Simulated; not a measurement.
# MnGe and its competing phases

The calculation used an electronic-structure code, DFT PBE, scalar-relativistic, plane waves, PAW. All cells share a 420 eV cutoff and Γ-centred k meshes spaced at most about 0.3 Å⁻¹ (about 0.25 or finer for metals, 2π included). Spin is collinear.

Energies over the elements count from the elements' standard structures at the same level, with no fitted energy shifts.

Temperature and zero-point effects are left out. Another magnetic order may lie lower.

The competitors are the elements and 3 reference phases of this chemical system (from databases or known types: Mn3Ge, MnGe, MnGe2), relaxed at the same level; other known phases may be missing.

The candidate was reached from: WC type (P-6m2).

```
Mn Ge
1.0
     2.92212    0.00000    0.00000
    -1.46106    2.53063    0.00000
     0.00000    0.00000    3.72596
Mn Ge
1 1
Cartesian
  0.0000 0.0000 0.0000
  1.4611 0.8435 1.8630
```

Problem. Where does it stand against these competitors?

Solution. Not the lowest form: another structure of the same formula lies lower. Its formation energy is 0.038 eV/atom. The lowest competing phase at this composition is this:

```csv
phase,space group,source,share of atoms,ΔE_f (eV/atom)
MnGe,P2_13 (No. 198),Materials Project,1.0000,-0.099
```

The candidate lies 137 meV/atom above this phase. The candidate matches no cell in the subsets of the Crystallography Open Database and the Materials Project at hand. It is metastable at best. Whether it is a true minimum wasn't tested by phonons. It has the tungsten carbide type. It carries parallel moments up to 2.1 μB.
